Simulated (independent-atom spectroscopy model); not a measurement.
Simulated for a thin foil from relativistic binary-encounter-Bethe cross sections with tabulated yields, Coster-Kronig feeding and branching; no absorption or detector response. Only a fixed set of main lines is modelled (Kα, Kβ; from Sc Lℓ, Lη, Lα, Lβ1-4,6,15, Lγ1-3; from Gd Mα and Mβ, which are rough), and Siegbahn partners within 80 eV are merged at their weighted mean. Lines under 0.5 % are left out. Conditions: 300 keV beam, spectrum up to 40 keV.

Question: Which composition gives this spectrum?

```
energy (keV)  relative intensity
       0.677                55.1
       1.204                 4.3
       1.245                 1.6
       1.379                97.1
       1.419                41.5
       1.490                 5.7
       1.686                 3.9
       1.762                 1.5
       1.922               100.0
       1.996                42.7
       2.035                0.61
       2.068                 6.4
       2.078                0.51
       2.347                0.87
      11.208                79.0
      12.494                11.8
      12.652                0.65
      14.933                60.8
      16.734                 9.8
      17.013                 1.3
```

In this model the signal per atom, relative to the largest, is 0.551 for the peak at 0.677, 0.971 for the peak at 1.379, 1.00 for the peak at 1.922.

A. YSeF
B. Y₂SeF
C. Y₂Se₂F
D. Y₂Se₃F

Answer: A. Assignments: 0.677 F Kα1,2, 1.204 Se Lℓ, 1.245 Se Lη, 1.379 Se Lα1,2, 1.419 Se Lβ1, 1.490 Se Lβ3,4, 1.686 Y Lℓ, 1.762 Y Lη, 1.922 Y Lα1,2, 1.996 Y Lβ1, 2.035 Y Lβ6, 2.068 Y Lβ3,4, 2.078 Y Lβ2,15, 2.347 Y Lγ2,3, 11.208 Se Kα1,2, 12.494 Se Kβ1,3, 12.652 Se Kβ2, 14.933 Y Kα1,2, 16.734 Y Kβ1,3, 17.013 Y Kβ2. Intensity over signal per atom gives F 55.1/0.551 ≈ 100, Se 97.1/0.971 ≈ 100, Y 100.0/1.00 ≈ 100, in the ratio 1 : 1 : 1.
